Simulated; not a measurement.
Input file for the program:

Input:
```yaml
crystal:
  lattice:
    - [2.7523659808, 0.0, 0.0]
    - [-1.3761829904, 2.3836188599, 0.0]
    - [0.0, 0.0, 4.8891678032]
  atoms:
    - { symbol: W, position: [0.3333333333, 0.6666666667, 0.75] }
    - { symbol: W, position: [0.6666666667, 0.3333333333, 0.25] }
kpoints:
  mp_grid: { grid: [17, 17, 9] }
  band_path:
    path:
      - [[0.0, 0.0, 0.0], [0.5, 0.0, 0.0], [0.3333333333, 0.3333333333, 0.0], [0.0, 0.0, 0.0], [0.0, 0.0, 0.5], [0.5, 0.0, 0.5], [0.3333333333, 0.3333333333, 0.5], [0.0, 0.0, 0.5]]  # Γ-M-K-Γ-A-L-H-A
      - [[0.5, 0.0, 0.5], [0.5, 0.0, 0.0]]  # L-M
      - [[0.3333333333, 0.3333333333, 0.5], [0.3333333333, 0.3333333333, 0.0]]  # H-K
    npoints: 12
basis: { xc_grid: 2 }
hamiltonian:
  xc: pbesol
  pseudopotentials: { paw: { folder: ./paw }, kind: paw }
scf:
  n_extra_bands: 8
  convergence: { dr2_threshold: 0.0000000001 }
  occupations: { method: gaussian, width: 0.1 }
checkpoint: { write: metal.run }
output:
  forces: true
  stress: true
  eigenvalues: true
  cutoff_correction: 700 eV
  dos:
    e_range: [-15.0, 12.0]
    de: 0.05
    nscf_kmesh: { grid: [26, 26, 13] }
    projected: { site_lists: { cell: [W] } }
```

Output (shortened):

```
Pseudopotential: W, paw, valence charge 14
Functional definition: PBEsol
Crystal: 2 atoms, lattice volume = 32.076 Å³
Basis set: ecut = 420 eV, 647 PW (Γ), exchange–correlation on 40×40×72 points (8 copies of the dense FFT grid, shifted against one another)
Bands: 22, of which v1, the nominal top of the filled ones, is band 14 counted from 1 (13 counted from 0)
Symmetry: 24 space group operations
Space group: P63/mmc (ITA 194), of the structure as read, at distance tolerance 3.2e-5 Å
k-points: 165 of 2601
SCF iter   1: F=—  HF=-20514.563329 eV  |F-HF|=—  |Δ(HF+E_count)|=         —  Δρ=5.91e-2  dr2=1.04e0  ethr=3.10e-3  ⟨swp⟩=5.1  Hψ=14765  notcnv=0  defer=21
preconditioner: auto → Kerker (q_TF=auto, 2.667 Å⁻¹)
SCF iter   2: F=—  HF=-20514.291309 eV  |F-HF|=—  |Δ(HF+E_count)|=   2.72e-1  Δρ=3.59e-2  dr2=3.79e-1  ethr=3.10e-3  ⟨swp⟩=2.0  Hψ=5892  notcnv=0  defer=271
SCF iter   3: F=—  HF=-20514.142083 eV  |F-HF|=—  |Δ(HF+E_count)|=   1.49e-1  Δρ=2.54e-3  dr2=8.06e-4  ethr=1.35e-3  ⟨swp⟩=3.0  Hψ=6333  notcnv=0  defer=312
SCF iter   4: F=—  HF=-20514.142255 eV  |F-HF|=—  |Δ(HF+E_count)|=   1.72e-4  Δρ=3.85e-4  dr2=3.84e-5  ethr=2.88e-6  ⟨swp⟩=2.5  Hψ=5824  notcnv=0  defer=312
SCF iter   5: F=—  HF=-20514.142245 eV  |F-HF|=—  |Δ(HF+E_count)|=   9.97e-6  Δρ=4.93e-5  dr2=3.78e-7  ethr=1.37e-7  ⟨swp⟩=2.0  Hψ=4286  notcnv=0  defer=312
SCF iter   6: F=—  HF=-20514.142245 eV  |F-HF|=—  |Δ(HF+E_count)|=   5.71e-7  Δρ=7.05e-6  dr2=9.48e-9  ethr=1.35e-9  ⟨swp⟩=2.1  Hψ=5304  notcnv=0  defer=312
SCF iter   7: F=—  HF=-20514.142245 eV  |F-HF|=—  |Δ(HF+E_count)|=  8.69e-10  Δρ=8.82e-7  dr2=1.64e-10  ethr=3.39e-11  ⟨swp⟩=1.0  Hψ=3318  notcnv=0  defer=312
SCF iter   8: F=-20514.142245 eV  HF=-20514.142245 eV  |F-HF|=1.46e-11  |Δ(HF+E_count)|=  4.00e-11  Δρ=1.67e-7  dr2=9.24e-12  ethr=1.00e-12  ⟨swp⟩=8.8  Hψ=13243  notcnv=0
SCF 1 converged in 8 iterations: F = -20514.142245 eV  dr2 = 9.24e-12
NSCF: frozen V_eff on 111 k-points
NSCF: frozen V_eff on 490 k-points
SCF converged after 8 iterations
Free energy (F): -20514.142245 eV
Harris-Foulkes:  -20514.142245 eV  (|F-HF|=1.46e-11)
Internal energy: -20514.130354 eV  (E = F + TS)
E sigma→0 (E₀):  -20514.136300 eV
Entropy (-TS):   -0.011891 eV (-5.946 meV/atom)
Estimated correction to a cutoff of 700 eV: -0.002641 eV
Fermi energy:    21.585534 eV
--- Per-component energies (eV) ---
  E_band       = -178.198340
  E_kinetic    = 844.576126
  E_local      = -1115.161151  (includes V_loc(G=0)·N_el)
  E_nonlocal   = -45.134748
  E_hartree    = 464.552808
  E_xc         = -531.775210
  E_vxc        = -462.164922  (∫ρ·V_xc dr)
  E_paw        = -16902.727376  (= ΣΔE_a)
  E_vpaw       = -329.419626  (= ΣTr[D̂ρ^β])
  E_aug_tail   = 0.000300  (compensation charges beyond the density's cutoff)
  E_ewald      = -3228.904818
  E_core_change = 0.443715  (= ΣΔE_core)
  E_smearing   = -0.011891  (= −TS)
  E_closure    = 0.000000  (closes the sum)
  Σ components = -20514.142245   (vs F -20514.142245, Δ=0.00e0)
  [band-id]    e_kinetic+e_local+e_nonlocal+2·e_hartree+e_vxc+e_vpaw+e_augmentation_tail = -178.198405   (vs E_band -178.198340, Δ=-6.53e-5)
--- Forces (eV/Å), atoms counted from 1 ---
  atom   1  W      0.00000000     0.00000000     0.00000000
  atom   2  W      0.00000000     0.00000000     0.00000000
  max |Σ_I F_I| component: 2.78e-17 eV/Å
--- Stress (GPa, compression-positive) ---
        0.007612       0.000000       0.000000
        0.000000       0.007612       0.000000
        0.000000       0.000000       0.002198
  P = ⅓ Tr σ = 0.0058 GPa (0.058 kbar)
--- Band table (eV; the first three rows and the last of 165) ---
  k-point 0: bands = ["-52.0608", "-51.9796", "-16.8456", "-15.8356", "-15.6521", "-15.6521", "-15.5492", "-15.5492", "12.3692", "15.5665", "19.8549", "21.1058", "21.1058", "21.3881", "21.7105", "21.7105", "23.6098", "23.6098", "25.9997", "25.9997", "30.7151", "34.8951"]
  k-point 1: bands = ["-52.0584", "-51.9821", "-16.8169", "-15.8681", "-15.6490", "-15.6490", "-15.5523", "-15.5523", "12.4919", "15.5388", "19.8013", "21.0868", "21.0868", "21.1139", "21.6611", "21.6611", "23.7283", "23.7283", "25.9835", "25.9835", "31.1636", "34.4379"]
  k-point 2: bands = ["-52.0514", "-51.9892", "-16.7338", "-15.9607", "-15.6402", "-15.6402", "-15.5613", "-15.5613", "12.8463", "15.4270", "19.6616", "20.4853", "21.0532", "21.0532", "21.5317", "21.5317", "24.0483", "24.0483", "25.9090", "25.9090", "32.3223", "34.1152"]
  k-point 164: bands = ["-51.8946", "-51.8936", "-16.6407", "-16.6303", "-16.4481", "-16.4098", "-15.9985", "-15.9886", "17.7886", "17.9286", "18.6910", "18.8703", "20.1458", "20.2160", "22.1374", "22.4823", "25.9921", "26.1596", "30.7627", "31.0103", "31.9069", "32.4006"]
```

Cost: about 13 core-seconds (a rough figure) on shared cores.

Space group P6_3/mmc (hcp (Mg type)). The start of the workflow was typed in or built on a structure type; the Crystallography Open Database copy checked does not list it. It is not the phase usual at ambient conditions (space group No. 229). Symmetry was held in the PBEsol relaxation; of distortions, only those at the zone centre were tested. The run is not spin-polarised. Spin–orbit coupling is left out wherever it is not named.

Potentials: the earlier of the program's two PAW sets. The files were generated under PBE; for other functionals the program regenerates the frozen cores, and for LDA and PBEsol the local potential too.

The program is a plane-wave DFT code.
